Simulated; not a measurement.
BAs (rock salt, Fm-3m) at seven volumes, PBEsol in a plane-wave PAW code, scaled uniformly. One row is withheld.

```
V (Å³/atom)  P (GPa)
-----------  -------
10.862         16.32
11.220             ?
11.578          4.59
11.936          0.00
12.294         -3.94
12.653         -7.37
13.011        -10.30
```

**Question.** Fit the shown pressures and predict the withheld one.

**Answer.** P = (3/2)B₀(x^(7/2) − x^(5/2))[1 + (3/4)(B′ − 4)(x − 1)] with x = (V₀/V)^(2/3). Least squares on the six rows gives V₀ = 11.936 Å³/atom, B₀ = 142 GPa, B′ = 4.12. At V = 11.220, x = 1.0421 and P = 9.98 GPa. The run itself gave 9.97 GPa.

The start of the workflow was typed in or built on a structure type; neither database checked (COD, Materials Project) lists it. It is not the phase usual at ambient conditions (space group No. 216). Symmetry was held in the PBEsol relaxation. At this level the phase is dynamically unstable (imaginary phonons). Its formation energy is positive at this level, so the cell may be metastable or incomplete.

Potentials: the earlier of the program's two PAW sets. The files were generated under PBE; for other functionals the program regenerates the frozen cores, and for LDA and PBEsol the local potential too.
